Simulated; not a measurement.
The end point of a relaxation of WC. Space group P-6m2 (No. 187), AFLOW prototype AB_hP2_187_d_a (B_h, as in WC). Level of theory: r2SCAN (plane waves to 500 eV, PAW, scalar-relativistic).

```xyz
2
Lattice="2.9122 0.0000 0.0000 -1.4561 2.5220 0.0000 0.0000 0.0000 2.8362" Properties=species:S:1:pos:R:3 pbc="T T T"
W      0.0000     1.6813     0.0000
C      1.4561     0.8407     1.4181
```

```json
{
  "volume_per_atom": "10.42 Å³",
  "density": "15.61 g/cm³",
  "band_gap": "zero (metallic)",
  "Density of states at the Fermi level": "about 0.13 states/eV/atom (0.05 eV Fermi–Dirac broadening, 18×18×16 k-mesh)",
  "shortest_distances": "C–W 2.20 Å; W–W 2.84 Å; C–C 2.84 Å",
  "k-mesh": "18×18×16"
}
```

Band energies at high-symmetry points (eV from the Fermi level; labels of this space group; no spin-orbit coupling), from −5 eV up to 3.1 eV:

```csv
point,energies
Γ,-4.46 -3.48 -3.48 0.12
M,-3.72 -3.67 -0.51 2.49
K,-4.68 -3.57 0.76 0.99 2.14
A,-2.10 -2.10 -0.57 -0.57
L,-4.48 -4.35 0.23
H,-1.72 -0.72
```

No spin polarisation in the result.

It was reached from a disturbed copy of a Pm-3m (No. 221) cell (CsCl type), against which it lies -0.97 eV/atom.
